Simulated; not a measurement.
According to DFT-PBEsol with PAW potentials, Te in the simple cubic structure (Pm-3m) relaxes to a = 3.150 Å. Te has 6 nearest neighbours from 3.15 Å (octahedral).

Electronic character: metallic (no gap). Gap from PBEsol with spin–orbit coupling: none (metallic).

The bulk modulus is 58.6 GPa. The relaxed-ion elastic constants in GPa are C11 = 107, C12 = 33.9, C44 = 1.4.

The start of the workflow was typed in or built on a structure type; neither database checked (COD, Materials Project) lists it. It is not the phase usual at ambient conditions (space group No. 152). The cell was relaxed with PBEsol under the symmetry of its start; its stability against distortions is not shown here. As this level gives no gap, shear constants depend on the k-mesh and smearing (Fermi–Dirac, 0.1 eV here). Spin–orbit coupling is left out wherever it is not named.

Potentials: the earlier of the program's two PAW sets. The files were generated under PBE; for other functionals the program regenerates the frozen cores, and for LDA and PBEsol the local potential too.
